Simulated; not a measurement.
Values for one crystal, relaxed and computed with PBEsol in a plane-wave PAW code; other levels are named.

| Property | Result |
|---|---|
| Volume per atom | 22.03 Å³ |
| Band gap | 0.85 eV (direct) |
| Hole effective mass, band 2 of 2 at the edge | 0.18 along x, 8.7 along z (mₑ) |
| Hole effective mass, band 1 of 2 at the edge | 1.6 along x, 8.7 along z (mₑ) |
| Electron effective mass with spin–orbit coupling | 0.24, 0.24, 1.4 mₑ (principal values) |
| Electronic dielectric constant ε∞ (DFPT) | 8.08 (xx = yy), 5.14 (zz) |
| HSE06 gap on the PBEsol cell | 1.87 eV |

### Question
Which compound is it?
A) BaCuTeF, P4/nmm (Ba on 2c, Cu on 2a, Te on 2c, F on 2b)
B) MgF2, rutile
C) SrTe, rock salt
D) YF3, Pnma (Y on 4c, F on 8d, F on 4c)

### Answer
A, BaCuTeF, P4/nmm (Ba on 2c, Cu on 2a, Te on 2c, F on 2b)

The workflow started from a Materials Project entry (that database holds measured and hypothetical structures alike); the Crystallography Open Database copy checked does not list it. Its standing as an ambient phase is unchecked. The PBEsol relaxation kept the symmetry of its start; phonons show weakly imaginary modes. The run is not spin-polarised. No Hubbard U is applied. Scalar-relativistic: spin–orbit coupling is off unless named, which matters more the heavier the elements.

Potentials: the later of the program's two PAW sets.
